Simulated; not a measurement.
# PaSi (rocksalt structure)

Method: PBE+U (U_eff = 3 eV on Pa 5f), scalar-relativistic; collinear spin; PAW, 420 eV, 6×6×6 k-mesh, Gaussian smearing of 0.05 eV; PAW files: the program's generated set soft_2.

```yaml
crystal:
  lattice:
    - [0.00000, 2.88607, 2.88607]
    - [2.88607, 0.00000, 2.88607]
    - [2.88607, 2.88607, 0.00000]
  atoms:
    - { symbol: Pa, position: [0.50000, 0.50000, 0.50000] }
    - { symbol: Si, position: [0.00000, 0.00000, 0.00000] }
```

This is a trial structure made by placing the elements on a prototype's sites, so it needn't be the stable form.

Starting moments: Pa 0.05 μB on each such atom, all parallel.

Two runs on this cell, alike but for how the open shells were started and searched, both converged. The ends of their outputs, energies left out:

Run A:

```
Magnetization: 0.0000 μB (8.5000 up, 8.5000 down)
Absolute magnetization: 0.0000 μB (∫|ρ↑−ρ↓|, with the PAW one-centre terms)
Per-site moments (μB) at R_I (Å): [(0.00001, 1.19050), (0.00000, 1.19050)]
Entropy (-TS):   -0.003519 eV (-1.760 meV/atom)
Fermi energy:    13.127947 eV
--- Stress (GPa, compression-positive) ---
        0.214440       0.000000       0.000000
        0.000000       0.214440       0.000000
        0.000000       0.000000       0.214440
  P = ⅓ Tr σ = 0.2144 GPa (2.144 kbar)
--- Löwdin populations: 2 sites ---
  site symbol       q [e]    m [muB]
     0     Pa     13.0396     0.0000
     1     Si      3.9139     0.0000
--- Occupation matrices: 1 shell (run DFT+U table (all-electron-ortho-atomic); ε = 1.88e-2) ---
  Pa0 f_5F up     Tr n = 0.5758  λ = 0.034 0.060 0.060 0.060 0.120 0.120 0.120  [xyz 1.00 (A2u 1.00) A2u(1.00) | 3× z(x2-y2) 0.33 (T2u 1.00) T2u(1.00) | 3× z3 0.33 (T1u 1.00) T1u(1.00)]
  Pa0 f_5F dn     Tr n = 0.5758  λ = 0.034 0.060 0.060 0.060 0.120 0.120 0.120  [xyz 1.00 (A2u 1.00) A2u(1.00) | 3× z(x2-y2) 0.33 (T2u 1.00) T2u(1.00) | 3× z3 0.33 (T1u 1.00) T1u(1.00)]
```

Run B:

```
Magnetization: 0.9494 μB (8.9747 up, 8.0253 down)
Absolute magnetization: 1.0021 μB (∫|ρ↑−ρ↓|, with the PAW one-centre terms)
Per-site moments (μB) at R_I (Å): [(0.83009, 1.19050), (-0.00434, 1.19050)]
Entropy (-TS):   -0.001321 eV (-0.660 meV/atom)
Fermi energy:    12.901551 eV
--- Stress (GPa, compression-positive) ---
        6.863427      -0.620819      -0.620819
       -0.620819       6.863427      -0.620819
       -0.620819      -0.620819       6.863427
  P = ⅓ Tr σ = 6.8634 GPa (68.634 kbar)
--- Löwdin populations: 2 sites ---
  site symbol       q [e]    m [muB]
     0     Pa     13.0475     0.9886
     1     Si      3.9101    -0.0440
--- Occupation matrices: 1 shell (run DFT+U table (all-electron-ortho-atomic); ε = 1.50e-2) ---
  Pa0 f_5F up     Tr n = 1.1030  λ = 0.019 0.023 0.023 0.023 0.047 0.047 0.922  [4× z(x2-y2) 0.25 (T2u 0.75) T2u(0.75) | 2× z3 0.33 (T1u 1.00) T1u(1.00) | z3 0.33 (T1u 0.99) T1u(0.99)]
  Pa0 f_5F dn     Tr n = 0.1917  λ = 0.011 0.020 0.021 0.021 0.034 0.042 0.042  [7× z3 0.14 (T1u 0.43) T1u(0.43)]
```

Question: Which run ended in a state above the other, and by how much?

Answer: Run A, by 142 meV/atom. The Hubbard penalty (U/2) Σ λ(1 − λ), summed over the shells' natural occupations, is 1.56 eV in it and 0.65 eV in the other, beside a total difference of 0.28 eV a cell: the penalty alone would part them further, and bonding wins part of it back. In the program's symmetry labels (of the site's group or the nearest higher one, in the neighbours' frame), the partly filled channel of Pa holds 0.4 in T1u in the higher state and 1.0 in T1u in the lower.

Question: How was each started, and what does that suggest?

Answer: The higher one: carried from the relaxation. The lower one: from atoms, default search. That state was reached by 2 of 4 converged starts: from atoms, default search; from atoms, wider search. Convergence alone doesn't show that the lowest state was found, so several starts are run and the lowest energy is kept.

λ are the eigenvalues of the shell's occupation matrix; the brackets give the leading real orbital and the representation of each set, with weights.

For elements this heavy, spin–orbit coupling would shift levels and gaps; it isn't included here. The order of the orbitals lowers the symmetry, along an axis that is one of several equivalent ones. Site moments are of spin, integrated over atomic spheres. A displaced or strained copy of the relaxed cell lay 1.4 meV/atom lower, so the structure isn't a true minimum at this level, unless the mesh, which matters in a metal, makes it so. Outside insulating oxides and halides a U of this size tends to overlocalise the f electrons and swell the cell by several per cent or more; the magnetism that it makes in a metal isn't a prediction either. The k-mesh is coarse, so small energy differences aren't converged.

The pressure of the lower state is 6.9 GPa, since the cell was relaxed in another state.

Timing: 6 of the runs behind this (inputs of 2 atoms) took 7.2 s to 2.4 min of wall time each (median 74 s), on 2 threads (processor not recorded). The program was a development build.
